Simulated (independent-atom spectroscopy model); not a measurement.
Angle-resolved photoemission from 2.5 nm CdTe on SrTiO₃

Simulated: angle-resolved photoelectron peak ratio of a uniform film on a substrate, with effective attenuation lengths from TPP-2M inelastic mean free paths (nominal band gaps) corrected for elastic scattering by the single-scattering albedo, Dirac-Hartree-Slater cross sections, magic-angle geometry in the dipole approximation. Angles are from the surface normal. Film CdTe (5.19 g/cm³) on SrTiO₃ (5.12 g/cm³), photon energy 5414.7 eV, peaks Te 2p3/2 (film) and Ti 1s (substrate).

Attenuation lengths: 1.84 nm for the film peak in the film, 0.939 nm for the substrate peak in the film and 0.856 nm in the substrate.

The ratio is R = R∞·[1 − exp(−d/(L_f cos θ))]/exp(−d/(L_s cos θ)), with L_f and L_s the first two lengths and R∞ = 2.723 the ratio of the bulk signals, which holds the third.

| emission angle (°) | film/substrate ratio |
| --- | --- |
| 0 | 29.0 |
| 10 | 30.5 |
| 20 | 35.4 |
| 30 | 46.7 |
| 40 | 73.2 |
| 45 | 101 |
| 50 | 151 |
| 55 | 256 |
